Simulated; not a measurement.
## ZrBrCl₃ and its competing phases

These are results of DFT PBE, scalar-relativistic, plane waves, PAW, not measurements. All cells share a 420 eV cutoff and Γ-centred k meshes spaced at most about 0.3 Å⁻¹ (2π included). No spin polarisation.

Energies over the elements count from the elements' standard structures at the same level (Cl₂ as a molecule), with no fitted energy shifts. The references include crystalline Br.

These are static total energies at zero pressure. Weakly bound directions are ill-defined at this level, which has no dispersion term (ZrBrCl3 R3m, ZrBr4 Pa-3, ZrCl4 P2/c). The reference form of Br is held partly by dispersion forces, which this level lacks.

The competitors are the elements and 9 reference phases of this chemical system (from databases or known types, among them Br2Cl3, BrCl, ZrBr, ZrBr3, ZrBr4, ZrCl, ZrCl2, ZrCl3), relaxed at the same level; other known phases may be missing.

The candidate was reached from: AgBrO3 type (R3m).

```
Zr Br Cl
1.0
     5.57380    3.21803    2.40797
    -5.57380    3.21803    2.40797
     0.00000   -6.43607    2.40797
Zr Br Cl
1 1 3
Direct
  0.74046 0.74046 0.74046
  0.39688 0.39688 0.39688
  0.07642 0.73550 0.73550
  0.73550 0.73550 0.07642
  0.73550 0.07642 0.73550
```

The lowest competing mixture at this composition:

```
phase     space group             source  share of atoms  ΔE_f (eV/atom)
ZrBr4  Pa-3 (No. 205)  Materials Project          0.2500          -1.385
ZrCl4   P2/c (No. 13)  Materials Project          0.7500          -1.868
```

Task: What are the hull's energy here, the candidate's formation energy and its margin?

Result: The hull lies at -1.747 eV/atom, the weighted sum of the last column. The candidate has -1.705 eV/atom, which is 42 meV/atom above it (41 meV/atom from unrounded values). The candidate matches no cell in the subsets of the Crystallography Open Database and the Materials Project at hand. That margin is within the range where metastable phases are often made. Checks: no imaginary mode at Γ (other wave vectors untested).
